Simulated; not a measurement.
AlN:
```cif
data_Al2N2
_chemical_formula_sum 'Al2 N2'
_space_group_name_H-M_alt 'P63mc'
_space_group_IT_number 186
_space_group_name_Hall 'P 6c -2c'
_cell_length_a 3.10664
_cell_length_b 3.10664
_cell_length_c 4.97863
_cell_angle_alpha 90.000
_cell_angle_beta 90.000
_cell_angle_gamma 120.000
loop_
_atom_site_label
_atom_site_type_symbol
_atom_site_symmetry_multiplicity
_atom_site_Wyckoff_symbol
_atom_site_fract_x
_atom_site_fract_y
_atom_site_fract_z
_atom_site_occupancy
Al1 Al 2 b 0.66667 0.33333 0.00341 1
N1 N 2 b 0.33333 0.66667 0.12179 1
```

Relaxed at zero pressure with r²SCAN (plane waves, PAW).

Question: The volume is lowered by 9 % and shape and atoms relax at that volume. What pressure results, and how do the axes share the change?

Answer: 23.7 GPa; a -2.8 %, b -2.8 %, c -3.6 %; the energy rises by 64 meV/atom.

Question: The gap sampled on the k-mesh is 4.88 eV before. And after?

Answer: 5.71 eV.

Question: Give the new structure.

Answer: 
Space group P6₃mc (No. 186); a = b = 3.019 Å, c = 4.799 Å, α = β = 90.00°, γ = 120.00°

```
atom  site  symmetry       x       y       z
----  ----  --------  ------  ------  ------
Al      2b       3m.  0.6667  0.3333  0.0046
N       2b       3m.  0.3333  0.6667  0.1206
```

The phase is kept; no other phase was compared at this pressure.

Space group P6_3mc (wurtzite). The cell was relaxed with r²SCAN under the symmetry of its start.

Potentials: the later of the program's two PAW sets.
